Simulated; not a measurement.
Relaxed-ion elastic tensor of TeMo (CsCl type, space group No. 221) in GPa (Voigt order), the unnamed program at the r²SCAN level (PAW); density 10.13 g/cm³, 18.33 Å³ per atom.

```
 328  80.4  80.4   0.0   0.0   0.0
80.4   328  80.4   0.0   0.0   0.0
80.4  80.4   328   0.0   0.0   0.0
 0.0   0.0   0.0  98.0   0.0   0.0
 0.0   0.0   0.0   0.0  98.0   0.0
 0.0   0.0   0.0   0.0   0.0  98.0
```

Q: Is the crystal mechanically stable?

A: Yes: the smallest eigenvalue of C is 98.0 GPa.

Q: Work out the Voigt, Reuss and Hill averages.

A: K_V = 163, K_R = 163, K_H = 163; G_V = 108, G_R = 107, G_H = 108 GPa.

Q: Give Young's modulus, Poisson's ratio, Pugh's ratio and the universal anisotropy index.

A: E = 9KG/(3K + G) = 265 GPa; ν = 0.23; K/G = 1.51 (brittle by the Pugh limit of 1.75); A_U = 5G_V/G_R + K_V/K_R − 6 = 0.07.

Q: Estimate the sound speeds and the Debye temperature.

A: v_l = √((K + 4G/3)/ρ) = 5500 m/s, v_t = √(G/ρ) = 3260 m/s, mean 3610 m/s; Θ = (h/k)(3n/4πV)^(1/3) v_m = 408 K.

Q: Give the Zener ratio and Young's modulus along [100], [110] and [111].

A: A = 2C44/(C11 − C12) = 0.79; 1/E = S11 − 2(S11 − S12 − S44/2)Γ with Γ = 0, 1/4, 1/3 gives 297, 256, 245 GPa.

Q: Solve the Christoffel equation for the three sound speeds along [100], [110], [111].

A: Eigenvalues of C_ijkl n_j n_l equal ρv². In km/s, slowest first: [100] 3.11, 3.11, 5.69; [110] 3.11, 3.50, 5.46; [111] 3.37, 3.37, 5.39.

Space group Pm-3m (CsCl type). The start of the workflow was typed in or built on a structure type; neither database checked (COD, Materials Project) lists it. Whether it is the stable phase at ambient conditions was not checked. The r²SCAN relaxation kept the symmetry of its start; its stability against distortions is not shown here. No spin polarisation was allowed. Its formation energy is positive at this level, so the cell may be metastable or incomplete. As this level gives no gap, shear constants depend on the k-mesh and smearing (Fermi–Dirac, 0.1 eV here). Spin–orbit coupling is left out wherever it is not named.

Potentials: the earlier of the program's two PAW sets. The files were generated under PBE; for other functionals the program regenerates the frozen cores, and for LDA and PBEsol the local potential too.
